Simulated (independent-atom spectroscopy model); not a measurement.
Simulated microprobe data: single-scattering Monte Carlo (8000 tracks, Dirac elastic cross sections, Joy-Luo stopping), k-ratios against notional pure-element standards, absorption on the way out, no fluorescence or Coster-Kronig feeding. H to Be give no line.

Problem. At 15 keV and take-off angle 52.5° a compound of density 7.924 g/cm³ gives the k-ratios Nb Lα 0.229, Sb Lα 0.203, Te Lα 0.517. It holds only these elements. What is its simplest formula?

Solution. The composition follows by iterating the matrix correction: Nb₃Sb₂Te₅, with mass fractions Nb 24.0 %, Sb 21.0 %, Te 55.0 %. The matrix corrections, mass fraction over k-ratio, are Nb 1.05, Sb 1.03, Te 1.06; the escaping fractions of the generated X-rays are Nb 0.76, Sb 0.89, Te 0.90.

Run: 0.93 s of CPU time on 1 thread of Intel(R) Xeon(R) Processor @ 2.60GHz (shared host), peak memory 0.87 GiB. The time includes the standards where they had not yet been cached.
